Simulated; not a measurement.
TaGe2: input and output

input.yaml

```yaml
crystal:
  lattice:
    - [0.0, 3.915719, 0.0]
    - [3.915719, 0.0, 0.0]
    - [1.957859, 1.957859, -6.591428]
  atoms:
    - { symbol: Ge, position: [0.41, 0.41, 0.18] }
    - { symbol: Ge, position: [0.16, 0.66, 0.68] }
    - { symbol: Ge, position: [0.34, 0.84, 0.32] }
    - { symbol: Ge, position: [0.59, 0.59, 0.82] }
    - { symbol: Ta, position: [0.0, 0.0, 0.0] }
    - { symbol: Ta, position: [0.75, 0.25, 0.5] }
  symmetry: { tolerance: 0.0003 }
kpoints:
  mp_grid: { grid: [9, 9, 9], shift: [0, 0, 0] }
  band_path:
    path:
      - [0.0, 0.0, 0.0]
      - [0.5, 0.5, 0.5]
      - [0.5, 0.5, 0.25]
      - [0.0, 0.5, 0.0]
      - [0.0, 0.0, 0.0]
      - [0.0, 0.0, -0.5]
      - [0.0, 0.45588625, -0.27205688]
      - [0.0, 0.54411375, 0.27205688]
      - [0.0, 0.0, 0.0]
      - [0.5, 0.5, 0.5]
      - [0.45588625, 0.54411375, 0.5]
    npoints: 6
magnetization:
  spin_polarized: false
scf:
  occupations: { method: fermi_dirac, width: 0.0381 }
  lower_state_search: "off"
  max_iter: 200
hamiltonian:
  pseudopotentials: { kind: paw }
  xc: r2scan
basis:
  ecutwfc: 500
  fft_grid_basis: typed
output:
  forces: true
  stress: true
  eigenvalues: true
  bader: true
  populations: true
  elf: true
  write_potential: true
  volumetric_format: npy
  dos:
    e_range: [-12, 8]
    de: 0.05
    projected: { site_lists: { Ge: [Ge], Ta: [Ta] } }
checkpoint:
  read: saved_state
```

The run starts from an earlier solution of this cell. 

Output (shortened):

```
Pseudopotentials: kind: paw
Pseudopotential: Ge, paw, valence charge 14, recommended cutoff 500 eV (meta_gga), Ge.paw
Pseudopotential: Ta, paw, valence charge 13, recommended cutoff 500 eV (meta_gga), Ta.paw
Functional definition: r2SCAN
  exchange = r2scan_x(k0 = k0, k1 = k1, a1 = a1)
  correlation = r2scan_c
Crystal: 6 atoms, lattice volume = 101.065 Å³
Basis set: ecut = 500 eV, 2529 PW (Γ), exchange–correlation on 120×120×216 points (64 copies of the dense FFT grid, shifted against one another)
Bands: 50, of which v1, the nominal top of the filled ones, is band 41 counted from 1 (40 counted from 0)
Symmetry: 16 space group operations
Space group: I41/amd (ITA 141), of the structure as read, at distance tolerance 1.4e-3 Å
k-points: 75 of 729
Initial density: read from a saved state, or passed on in memory by an earlier SCF of this step, an earlier step, the calling program or the single point that the run made first
Functional: x = r2scan, c = r2scan; τ floored in thin density (d = 2e-4 eV/Å³)
SCF iter   1: F=-37092.4183 eV  Δρ=2.31e-3  dr2=9.39e-3  dr2_τ=8.82e-4
SCF iter   2: F=-37092.4231 eV  Δρ=1.26e-3  dr2=1.81e-3  dr2_τ=1.54e-4
SCF iter   3: F=-37092.4238 eV  Δρ=4.90e-4  dr2=3.07e-4  dr2_τ=1.13e-5
SCF iter   4: F=-37092.4239 eV  Δρ=1.81e-4  dr2=3.27e-5  dr2_τ=2.06e-6
SCF iter   5: F=-37092.4239 eV  Δρ=6.66e-5  dr2=4.52e-6  dr2_τ=2.24e-7
SCF iter   6: F=-37092.4239 eV  Δρ=1.80e-5  dr2=3.65e-7  dr2_τ=1.61e-8
SCF iter   7: F=-37092.4239 eV  Δρ=5.38e-6  dr2=3.50e-8  dr2_τ=1.80e-9
Free energy (F): -37092.4239 eV
Harris-Foulkes:  -37092.4239 eV  (|F-HF|=9.09e-10)
Internal energy: -37092.4017 eV  (E = F + TS)
E sigma→0 (E₀):  -37092.4128 eV
Entropy (-TS):   -0.0222 eV (-3.704 meV/atom)
Fermi energy:    16.2607 eV
--- Stress (GPa, compression-positive) ---
       12.0117       0.0000       0.0000
        0.0000      12.0117       0.0000
        0.0000       0.0000      16.2277
  P = ⅓ Tr σ = 13.4170 GPa (134.170 kbar)
--- Löwdin populations: 6 sites ---
  site symbol       q [e]
     0     Ge     14.1307
     1     Ge     14.1307
     2     Ge     14.1307
     3     Ge     14.1307
     4     Ta     12.5688
     5     Ta     12.5688
  spilling = 0.0041 (of n_electrons = 82.0000)
--- Bader charges: 6 sites ---
  site symbol  charge [e]  shift [e]
     0     Ge     -0.5313     0.0000
     1     Ge     -0.5313     0.0000
     2     Ge     -0.5313     0.0000
     3     Ge     -0.5313     0.0000
     4     Ta      1.0627     0.0000
     5     Ta      1.0626     0.0000
```

Origin: a known structure type with other elements, at an estimated volume, so it need not be a known compound. Caveats: atoms or cell far from equilibrium.

Cost: the run behind this (6 atoms in its input) took 3.2 min of wall time on one thread (processor not recorded). The program was a development build.
